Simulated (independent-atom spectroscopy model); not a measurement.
## X-ray reflectivity of Sc / Si

Simulated: specular X-ray reflectivity by Parratt recursion with Névot-Croce roughness and Henke factors; no beam divergence or background; θ is the grazing angle of incidence, not 2θ. Photon energy 8047.8 eV; layers from the top.

```
layer  density (g/cm³)  thickness (nm)  roughness of its top (nm)
   Sc             2.97            15.2                       0.72
   Si             2.33       substrate                       0.86
```

| θ (°) | log₁₀ R |
| --- | --- |
| 0.1 | -0.03 |
| 0.15 | -0.05 |
| 0.2 | -0.10 |
| 0.25 | -0.50 |
| 0.3 | -1.04 |
| 0.35 | -1.67 |
| 0.4 | -2.09 |
| 0.45 | -2.18 |
| 0.5 | -2.31 |
| 0.55 | -2.57 |
| 0.6 | -2.91 |
| 0.65 | -3.16 |
| 0.7 | -3.21 |
| 0.75 | -3.25 |
| 0.8 | -3.40 |
| 0.85 | -3.65 |
| 0.9 | -3.92 |
| 0.95 | -4.02 |
| 1 | -4.03 |
| 1.05 | -4.10 |
| 1.1 | -4.27 |
| 1.15 | -4.51 |
| 1.2 | -4.71 |
| 1.25 | -4.76 |
| 1.3 | -4.79 |
| 1.35 | -4.89 |
| 1.4 | -5.08 |
| 1.45 | -5.30 |
| 1.5 | -5.45 |
| 1.55 | -5.49 |
| 1.6 | -5.55 |
| 1.65 | -5.67 |
| 1.7 | -5.87 |
| 1.75 | -6.07 |
| 1.8 | -6.19 |
| 1.85 | -6.25 |
| 1.9 | -6.33 |
| 1.95 | -6.48 |
| 2 | -6.68 |
| 2.05 | -6.86 |

The reflectivity stays below one half from 0.25° on. Away from its ends the grid shows no minima deeper than 0.02 in log₁₀ R, and log₁₀ R is -6.9 at 2.05°.
